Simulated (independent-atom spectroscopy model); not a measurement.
Simulated: angle-resolved photoelectron peak ratio of a uniform film on a substrate, with effective attenuation lengths from TPP-2M inelastic mean free paths (nominal band gaps) corrected for elastic scattering by the single-scattering albedo, Dirac-Hartree-Slater cross sections, magic-angle geometry in the dipole approximation. Angles are from the surface normal. Film MgO (3.43 g/cm³) on InP (4.81 g/cm³), photon energy 1486.7 eV, peaks Mg 1s (film) and In 3d5/2 (substrate).

Attenuation lengths: 0.555 nm for the film peak in the film, 2.22 nm for the substrate peak in the film and 1.98 nm in the substrate.

Problem. The model is R = R∞·[1 − exp(−d/(L_f cos θ))]/exp(−d/(L_s cos θ)), with L_f and L_s the lengths of the film and substrate peaks in the film, and R∞ = 0.6323 the ratio of the two bulk signals. How thick is the film?

```tsv
emission angle (°)	film/substrate ratio
0	17.6
10	18.6
20	21.9
30	29.5
40	48.8
45	70.1
50	112
55	210
```

Solution. d = 7.4 nm. At normal emission 1 − exp(−d/L_f) = 1.00 and exp(−d/L_s) = 0.0358, which gives R ≈ 17.6.
